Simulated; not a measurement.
## Relaxing an invented BPt3 structure

The calculation used an electronic-structure code, DFT PBE, scalar-relativistic, plane waves, PAW. Cutoff 420 eV, Gaussian smearing, Γ-centred meshes. Cell and atoms relax first on a coarse mesh and then on a finer one. In between, the cell is made exact in the group found at 0.06 Å. In metals the finer mesh still leaves noise of several meV/atom or more. The steps can't lower the symmetry of their start. No spin polarisation.

A trial structure of BPt3 was built thus: random cell by space group and Wyckoff sites (P4mm, No. 99). Lengths were set from tabulated atomic sizes, so they are only a guess.

```cif
data_structure
_symmetry_space_group_name_H-M 'P4mm'
_symmetry_Int_Tables_number 99
_cell_length_a 3.1259
_cell_length_b 3.1259
_cell_length_c 5.7419
_cell_angle_alpha 90.000
_cell_angle_beta 90.000
_cell_angle_gamma 90.000
_cell_volume 56.10
loop_
_atom_site_label
_atom_site_type_symbol
_atom_site_symmetry_multiplicity
_atom_site_Wyckoff_symbol
_atom_site_fract_x
_atom_site_fract_y
_atom_site_fract_z
_atom_site_occupancy
B1 B 1 a 0.00000 0.00000 0.50502 1
Pt1 Pt 2 c 0.50000 0.00000 0.27153 1
Pt2 Pt 1 b 0.50000 0.50000 0.62257 1
```

Energies over the elements count from the elements' standard structures at the same level, with no fitted energy shifts.

**Question.** Describe the relaxed structure.

**Answer.** The symmetry stays P4mm (No. 99). The volume per atom grows by 7.8 %, from 14.0 to 15.1 Å³. The shortest distance goes from 2.06 Å (B–Pt) to 2.10 Å (B–Pt). The ratio c/a of the conventional cell changes by a factor of 0.54. The energy falls by about 2.7 eV/atom (the start's value is from the coarse mesh). The end is written in a standard setting, so origin, axes and order of atoms can differ from the start's. Conventional cell: a = 3.927 Å, c = 3.923 Å. Around B lie 4 Pt at 2.10 Å and 4 Pt at 3.05 Å; around Pt on a site of symmetry 2mm lie 2 B at 2.10 Å and 8 Pt at 2.75–2.80 Å; around Pt on a site of symmetry 4mm lie 8 Pt at 2.75–2.80 Å and 4 B at 3.05 Å.

```
B Pt
1.0
     3.92730    0.00000    0.00000
     0.00000    3.92730    0.00000
     0.00000    0.00000    3.92301
B Pt
1 3
Direct
  0.00000 0.00000 0.43282
  0.50000 0.00000 0.24302
  0.00000 0.50000 0.24302
  0.50000 0.50000 0.75178
```

**Question.** Give its energy and gap.

**Answer.**

| Item | Value |
| --- | --- |
| Formation energy | +0.14 eV/atom |
| Gap on the 12×12×12 mesh of the 4-atom cell | 0 eV (a metal) |

The separate elements lie lower, so it is unstable against them.

The last run used Gaussian smearing of 0.10 eV. These runs have no spin–orbit coupling, which can matter for Pt. The cell is a metal run without spin; a magnetic state may lie lower. A structure relaxed within its symmetry needn't be a true minimum. In all, the 3 runs took 3.7 min on 1 thread of Intel(R) Xeon(R) Platinum 8488C (Sapphire Rapids) (shared host). Another cell of BPt3 relaxed alike, in C2/m, lies 221 meV/atom lower, so this cell isn't the stable form at this level.
